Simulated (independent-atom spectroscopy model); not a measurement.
**X-ray reflectivity of GaAs / SiC**

Calculated: specular X-ray reflectivity by Parratt recursion with Névot-Croce roughness and Henke factors; no beam divergence or background; θ is the grazing angle of incidence, not 2θ. Photon energy 8047.8 eV; layers from the top.

```
layer  density (g/cm³)  thickness (nm)  roughness of its top (nm)
 GaAs             4.99             8.4                       0.27
  SiC             3.21       substrate                       0.68
```

| θ (°) | log₁₀ R |
| --- | --- |
| 0.1 | -0.01 |
| 0.15 | -0.02 |
| 0.2 | -0.02 |
| 0.25 | -0.05 |
| 0.3 | -0.50 |
| 0.35 | -0.84 |
| 0.4 | -1.18 |
| 0.45 | -1.53 |
| 0.5 | -1.90 |
| 0.55 | -2.27 |
| 0.6 | -2.54 |
| 0.65 | -2.64 |
| 0.7 | -2.66 |
| 0.75 | -2.69 |
| 0.8 | -2.75 |
| 0.85 | -2.85 |
| 0.9 | -2.99 |
| 0.95 | -3.17 |
| 1 | -3.36 |
| 1.05 | -3.54 |
| 1.1 | -3.65 |
| 1.15 | -3.70 |
| 1.2 | -3.70 |
| 1.25 | -3.71 |
| 1.3 | -3.75 |
| 1.35 | -3.81 |
| 1.4 | -3.91 |
| 1.45 | -4.02 |
| 1.5 | -4.14 |
| 1.55 | -4.26 |
| 1.6 | -4.34 |
| 1.65 | -4.39 |
| 1.7 | -4.42 |
| 1.75 | -4.44 |
| 1.8 | -4.47 |
| 1.85 | -4.52 |
| 1.9 | -4.58 |
| 1.95 | -4.66 |
| 2 | -4.75 |
| 2.05 | -4.83 |

The reflectivity stays below one half from 0.3° on. Away from its ends the grid shows no minima deeper than 0.02 in log₁₀ R, and log₁₀ R is -4.8 at 2.05°.
